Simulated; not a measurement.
A starting guess for Ga$_{2}$PN:

```xyz
4
Lattice="3.5078 0.0000 0.0000 -1.7539 3.0379 0.0000 0.0000 0.0000 5.7116" Properties=species:S:1:pos:R:3 pbc="T T T"
Ga     0.0000     0.0000     2.8505
Ga     1.7539     1.0126     5.7063
P      0.0000     0.0000     5.0029
N      1.7539     1.0126     2.1471
```

### Question
What pressure and largest force component does r²SCAN in a plane-wave PAW code find here?

### Answer
8.0 GPa and 4.03 eV/Å.

### Question
Cell and atoms are relaxed under the start's symmetry. What changes?

### Answer
The volume grows by 2.5 % and the energy changes by -213 meV/atom; space group P3m1. Structure at the end of this first relaxation, on a coarse k-mesh:
```xyz
4
Lattice="3.5148 0.0000 0.0000 -1.7574 3.0439 0.0000 0.0000 0.0000 5.8328" Properties=species:S:1:pos:R:3 pbc="T T T"
Ga     0.0000     0.0000     2.7285
Ga     1.7574     1.0146     6.0534
P      0.0000     0.0000     5.0800
N      1.7574     1.0146     2.1781
```

The start of the workflow was typed in or built on a structure type; neither database checked (COD, Materials Project) lists it. Its standing as an ambient phase is unchecked. The cell was relaxed with r²SCAN under the symmetry of its start; whether a distortion lowers the energy is not shown.

Potentials: the later of the program's two PAW sets.
